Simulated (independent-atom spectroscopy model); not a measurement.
# X-ray reflectivity of Al / ZrN / CaF₂ / SrTiO₃

Simulated: specular X-ray reflectivity by Parratt recursion with Névot-Croce roughness and Henke factors; no beam divergence or background; θ is the grazing angle of incidence, not 2θ. Photon energy 8047.8 eV; layers from the top.

```tsv
layer	density (g/cm³)	thickness (nm)	roughness of its top (nm)
Al	2.4	2.4	0.22
ZrN	6.12	7.36	0.62
CaF₂	2.74	5.59	0.61
SrTiO₃	5.12	substrate	1
```

| θ (°) | log₁₀ R |
| --- | --- |
| 0.1 | -0.01 |
| 0.15 | -0.02 |
| 0.2 | -0.03 |
| 0.25 | -0.05 |
| 0.3 | -0.23 |
| 0.35 | -0.55 |
| 0.4 | -0.67 |
| 0.45 | -0.98 |
| 0.5 | -1.49 |
| 0.55 | -2.34 |
| 0.6 | -5.02 |
| 0.65 | -2.99 |
| 0.7 | -2.85 |
| 0.75 | -3.02 |
| 0.8 | -3.30 |
| 0.85 | -3.54 |
| 0.9 | -3.70 |
| 0.95 | -3.84 |
| 1 | -3.86 |
| 1.05 | -3.74 |
| 1.1 | -3.66 |
| 1.15 | -3.70 |
| 1.2 | -3.89 |
| 1.25 | -4.29 |
| 1.3 | -5.09 |
| 1.35 | -5.12 |
| 1.4 | -4.51 |
| 1.45 | -4.26 |
| 1.5 | -4.16 |
| 1.55 | -4.15 |
| 1.6 | -4.19 |
| 1.65 | -4.27 |
| 1.7 | -4.42 |
| 1.75 | -4.63 |
| 1.8 | -4.87 |
| 1.85 | -5.00 |
| 1.9 | -4.95 |
| 1.95 | -4.85 |
| 2 | -4.81 |
| 2.05 | -4.83 |

The reflectivity stays below one half from 0.35° on. Away from its ends the grid shows 4 minima deeper than 0.02 in log₁₀ R, and log₁₀ R is -4.8 at 2.05°.
